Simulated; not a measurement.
TiO₂:
```xyz
6
Lattice="-1.8845 1.8845 4.7803 1.8845 -1.8845 4.7803 1.8845 1.8845 -4.7803" Properties=species:S:1:pos:R:3 pbc="T T T"
Ti     0.0000     0.0000     0.0000
Ti     0.0000     1.8845     2.3901
O      0.0000     1.8845     4.3730
O      0.0000     0.0000     1.9828
O      0.0000     0.0000     7.5778
O      0.0000     1.8845     0.4073
```

Cartesian axes are those of the cell as given.

Question: Give the high-frequency dielectric tensor and the Born effective charge tensors of the independent atoms from DFPT, plane-wave PAW PBEsol.

Answer: 
ε∞:
```
6.85  0.00  0.00
0.00  6.85  0.00
0.00  0.00  6.28
```
Z* of atom 1 (Ti), rows: field, columns: displacement, in e:
```
6.55  0.00  0.00
0.00  6.55  0.00
0.00  0.00  5.73
```
Z* of atom 3 (O), rows: field, columns: displacement, in e:
```
-5.43   0.00   0.00
 0.00  -1.11   0.00
 0.00   0.00  -2.86
```

Space group I4_1/amd (anatase). The PBEsol relaxation kept the symmetry of its start. No spin polarisation was allowed.

Potentials: the earlier of the program's two PAW sets. The files were generated under PBE; for other functionals the program regenerates the frozen cores, and for LDA and PBEsol the local potential too.
